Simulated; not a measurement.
EuS:
```
CELL_PARAMETERS angstrom
      0.00000     2.86237     2.86237
      2.86237     0.00000     2.86237
      2.86237     2.86237     0.00000
ATOMIC_POSITIONS crystal
  Eu 0.00000 0.00000 0.00000
  S  0.50000 0.50000 0.50000
```
Starting moments (μB, in the order of the atoms Eu S): 7.0 -0.1.

Relaxed with PBEsol (plane waves, PAW). Indices refer to the conventional cell of Fm-3m, a = 5.7247 Å, b = 5.7247 Å, c = 5.7247 Å, α = 90.00°, β = 90.00°, γ = 90.00°.

**Question.** Simulate the powder diffraction pattern (Mo Kα, λ = 0.71073 Å; lines above 1 %) up to 2θ = 45°.

**Answer.** Simulated powder pattern, Mo Kα, λ = 0.71073 Å (kinematic, ideal powder, no thermal factors, no anomalous dispersion; the 30 strongest lines at most, above 1 %, up to 2θ = 45°):

```
2θ (°)  d (Å)  I/Imax (%)          hkl
------  -----  ----------  -----------
12.34   3.305          76        (111)
14.26   2.862         100        (200)
20.22   2.024          79        (220)
23.76   1.726          44        (311)
24.84   1.653          29        (222)
28.75   1.431          14        (400)
31.40   1.313          19        (331)
32.24   1.280          39        (420)
35.41   1.169          29        (422)
37.63   1.102          14  (511)+(333)
41.12   1.012         8.9        (440)
43.09   0.968          13        (531)
43.73   0.954          18  (442)+(600)
```

Symmetry was held in the PBEsol relaxation. The final state is ferromagnetic, chosen from 3 collinear starts compared on coarse meshes (ties went to the first, and starts can fall back to one state), not a proven ground state. Caveat: open 4f shells can settle in a state that is not the lowest. No Hubbard U is applied. Scalar-relativistic: spin–orbit coupling is off unless named, which matters more the heavier the elements.

Potentials: the later of the program's two PAW sets.
